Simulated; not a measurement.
ZnCl$_{2}$:
Space group P4₂/nmc, origin choice 1 (No. 137); a = 3.591 Å, b = 3.591 Å, c = 10.279 Å, α = 90.00°, β = 90.00°, γ = 90.00°

```csv
atom,site,symmetry,x,y,z
Zn,2a,-4m2,0.0000,0.0000,0.0000
Cl,4d,2mm.,0.5000,0.0000,0.1306
```

Relaxed with plane-wave PAW LDA. Indices refer to the conventional cell of P4_2/nmc, a = 3.5915 Å, b = 3.5915 Å, c = 10.2789 Å, α = 90.00°, β = 90.00°, γ = 90.00°.

**Question.** Simulate the powder diffraction pattern (Cu Kα1, λ = 1.54056 Å; lines above 1 %) up to 2θ = 90°.

**Answer.** Simulated powder pattern, Cu Kα1, λ = 1.54056 Å (kinematic, ideal powder, no thermal factors, no anomalous dispersion; the 30 strongest lines at most, above 1 %, up to 2θ = 90°):

| 2θ (°) | d (Å) | I/Imax (%) | hkl |
|---|---|---|---|
| 17.24 | 5.139 | 58 | (002) |
| 26.26 | 3.390 | 100 | (101) |
| 30.34 | 2.944 | 71 | (102) |
| 36.20 | 2.479 | 43 | (103) |
| 39.55 | 2.277 | 38 | (112) |
| 50.48 | 1.806 | 59 | (114) |
| 50.80 | 1.796 | 29 | (200) |
| 51.16 | 1.784 | 15 | (105) |
| 53.44 | 1.713 | 4.8 | (006) |
| 54.05 | 1.695 | 11 | (202) |
| 58.08 | 1.587 | 21 | (211) |
| 59.76 | 1.546 | 7.6 | (106) |
| 60.32 | 1.533 | 15 | (212) |
| 63.96 | 1.454 | 15 | (213) |
| 65.69 | 1.420 | 4.5 | (116) |
| 69.04 | 1.359 | 5.9 | (107) |
| 73.67 | 1.285 | 4.3 | (008) |
| 74.69 | 1.270 | 8.6 | (220) |
| 74.98 | 1.266 | 9.1 | (215) |
| 76.84 | 1.240 | 6.1 | (206) |
| 77.34 | 1.233 | 3.6 | (222) |
| 80.75 | 1.189 | 3.7 | (301) |
| 82.20 | 1.172 | 6.1 | (216) |
| 82.70 | 1.166 | 3.1 | (302) |
| 85.93 | 1.130 | 3.1 | (303) |
| 87.99 | 1.109 | 6.7 | (312) |

The workflow started from a Materials Project entry (that database holds measured and hypothetical structures alike); the Crystallography Open Database files this formula in space group No. 137, but the cells were not matched. Its standing as an ambient phase is unchecked. Symmetry was held in the LDA relaxation; its stability against distortions is not shown here. A crystal of weakly bound layers computed without a dispersion correction: the cell and the soft elastic constants depend strongly on that.

Potentials: the later of the program's two PAW sets.
